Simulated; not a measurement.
A starting guess for WC:

```xyz
2
Lattice="0.0000 2.3700 2.3700 2.3700 0.0000 2.3700 2.3700 2.3700 0.0000" Properties=species:S:1:pos:R:3 pbc="T T T"
W      0.0000     0.0000     0.0000
C      1.1850     1.1850     1.1850
```

What pressure does the unnamed program at the PBEsol level (PAW) find here?

-12.7 GPa.

Cell and atoms are relaxed under the start's symmetry. What changes?

The volume shrinks by 4.9 % and the energy changes by -27 meV/atom; space group F-43m. Structure at the end of this first relaxation, on a coarse k-mesh:
```xyz
2
Lattice="0.0000 2.3305 2.3305 2.3305 0.0000 2.3305 2.3305 2.3305 0.0000" Properties=species:S:1:pos:R:3 pbc="T T T"
W      0.0000     0.0000     0.0000
C      1.1652     1.1652     1.1652
```

The start of the workflow was typed in or built on a structure type; neither database checked (COD, Materials Project) lists it. It is not the phase usual at ambient conditions (space group No. 187). Symmetry was held in the PBEsol relaxation; whether a distortion lowers the energy is not shown. The run is not spin-polarised. Its formation energy is positive at this level, so the cell may be metastable or incomplete. Scalar-relativistic: spin–orbit coupling is off unless named, which matters more the heavier the elements.

Potentials: the earlier of the program's two PAW sets. The files were generated under PBE; for other functionals the program regenerates the frozen cores, and for LDA and PBEsol the local potential too.
